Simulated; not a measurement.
Problem. Pb (hcp (Mg type), space group No. 194) is relaxed with plane-wave PAW PBEsol. What lattice parameters of the conventional cell result?

Solution. a = 3.444 Å, c = 5.859 Å.

Space group P6_3/mmc (hcp (Mg type)). The workflow started from a Materials Project entry (that database holds measured and hypothetical structures alike); the Crystallography Open Database files this formula in space group No. 194, but the cells were not matched. It is not the phase usual at ambient conditions (space group No. 225). The cell was relaxed with PBEsol under the symmetry of its start; of distortions, only those at the zone centre were tested. Axis ratios of metals converge slowly with the k-mesh, so a and c are less sure than the volume. Scalar-relativistic: spin–orbit coupling is off unless named, which matters more the heavier the elements.

Potentials: the later of the program's two PAW sets.
